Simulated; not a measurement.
NbP in space group P-6m2 (No. 187; Nb on 1a, P on 1f) under volume change, plane-wave PAW HSE06, shape and atoms relaxed at each volume.

```csv
V (Å³/atom),E − E(relaxed) (meV/atom),P (GPa)
14.303,90.5,22.50
14.774,37.6,13.65
15.246,8.9,6.09
15.718,0.0,-0.01
16.189,8.5,-5.61
16.661,32.2,-10.42
17.132,69.1,-14.54
```

Task: What does a third-order Birch–Murnaghan fit give for V₀, B₀ and B′?

Result: V₀ = 15.70 Å³/atom, B₀ = 199 GPa, B′ = 4.1.

A made-up cell: these elements were put on the sites of a structure type; neither database checked (COD, Materials Project) lists it. COD files the formula under space group No. 141, so this cell is another polymorph or a model. Its standing as an ambient phase is unchecked. The HSE06 relaxation kept the symmetry of its start; whether a distortion lowers the energy is not shown. The run is not spin-polarised. The hybrid run found no gap, on a coarse k-mesh.

Potentials: the later of the program's two PAW sets.
